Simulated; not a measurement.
## LuCd: a sweep of one setting

```xyz
2
Lattice="3.6410 0.0000 0.0000 0.0000 3.6410 0.0000 0.0000 0.0000 3.6410" Properties=species:S:1:pos:R:3 pbc="T T T"
Lu    1.8205    1.8205    1.8205
Cd    0.0000    0.0000    0.0000
```

Atoms are numbered in the order listed.

Structure from Materials Project entry mp-2217 (possibly hypothetical), not relaxed further.

No spin–orbit coupling, which matters for the heavy atoms here.

Method: DFT, r2SCAN, PAW with the program's default frozen-core files, scalar-relativistic.

Settings: a Γ-centred 11×11×11 k mesh, Fermi–Dirac smearing of 0.08 eV, cutoff 500 eV, no spin polarisation; the PAW files were made with PBE, and the program remakes their frozen cores for this functional. One setting is then changed at a time.

```json
{"k mesh": "11×11×11 (base)", "free energy less the base's (meV/atom)": "0.0", "P (GPa)": "0.08"}
{"k mesh": "3×3×3", "free energy less the base's (meV/atom)": "?", "P (GPa)": "?"}
{"k mesh": "6×6×6", "free energy less the base's (meV/atom)": "-7.3", "P (GPa)": "0.12"}
{"k mesh": "8×8×8", "free energy less the base's (meV/atom)": "1.2", "P (GPa)": "0.13"}
{"k mesh": "15×15×15", "free energy less the base's (meV/atom)": "-0.1", "P (GPa)": "0.11"}
```

(1) Fill in "P (GPa)" for the row "3×3×3".

(2) Fill in "free energy less the base's (meV/atom)" for the row "3×3×3".

## Answers

(1) -0.67.

(2) 30.6.

Cost: 5 timed runs behind this (inputs of 2 atoms) took 3 to 23 s of wall time each (median 5.4 s), on one thread (processor not recorded). The program was a development build.
